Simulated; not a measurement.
Nb2OSe2:
```
CELL_PARAMETERS angstrom
      4.13364     0.00000     0.00000
      0.00000     4.13364     0.00000
      0.00000     0.00000    33.00000
ATOMIC_POSITIONS crystal
  O  0.00000 0.00000 0.50000
  Nb 0.50000 0.00000 0.50000
  Nb 0.00000 0.50000 0.50000
  Se 0.50000 0.50000 0.55453
  Se 0.50000 0.50000 0.44547
```
Free-standing layer in the xy plane with vacuum along z and no interaction between images.

Relaxed with PBE.

Question: Decompose the optical modes at Γ and say which are infrared and Raman allowed.

Answer: Point group 4/mmm: A1g + 2A2u + B2u + Eg + 3Eu. Infrared: A2u, Eu. Raman: A1g, Eg.

Question: Assign frequencies (DFPT, PBE in a plane-wave PAW code).

Answer: A2u 108i, Eu 73, Eu 122, Eg 123, B2u 161, A1g 187, A2u 253, Eu 557 cm⁻¹.

Space group P4/mmm (V2Se2O-type). The layer was typed in or built on a layer type; whether it exists free-standing was not checked. Symmetry was held in the PBE relaxation. At this level the flat layer is dynamically unstable (imaginary phonons). The workflow began spin-polarised and lost its moments. As this level gives no gap, phonon frequencies hold no LO–TO term and depend on the k-mesh and smearing (Fermi–Dirac, 0.1 eV here).

Potentials: the later of the program's two PAW sets.
